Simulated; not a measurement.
Li2Se:
```
CELL_PARAMETERS angstrom
      0.00000     2.97239     2.97239
      2.97239     0.00000     2.97239
      2.97239     2.97239     0.00000
ATOMIC_POSITIONS crystal
  Li 0.25000 0.25000 0.25000
  Li 0.75000 0.75000 0.75000
  Se 0.00000 0.00000 0.00000
```

Relaxed with PBEsol. Special points in fractions of this cell's reciprocal vectors: Γ (0.000, 0.000, 0.000); X (0.500, 0.000, 0.500); U (0.625, 0.250, 0.625); K (0.375, 0.375, 0.750); L (0.500, 0.500, 0.500); W (0.500, 0.250, 0.750).

Question: List the band energies nearest the valence-band maximum at these points for PBEsol in a plane-wave PAW code.

Answer: In eV from the valence-band maximum; about four levels below and three above (degenerate sets whole), none deeper than 8.9 eV; points with the same levels are listed once.

```json
[
 {"k": "Γ", "below": "0.00 0.00 0.00", "above": "3.36 5.59 5.59 5.59"},
 {"k": "X", "below": "-2.36 -1.51 -1.51", "above": "2.82 6.21 10.42 10.42"},
 {"k": "U", "below": "-2.20 -2.15 -1.23", "above": "4.00 7.30 8.50"},
 {"k": "L", "below": "-3.04 -0.55 -0.55", "above": "5.14 5.91 5.91"},
 {"k": "W", "below": "-1.98 -1.98 -1.86", "above": "5.07 6.38 8.11 8.11"}
]
```

Space group Fm-3m (anti-fluorite). The cell was relaxed with PBEsol under the symmetry of its start. Spin–orbit coupling is left out wherever it is not named.

Potentials: the later of the program's two PAW sets.
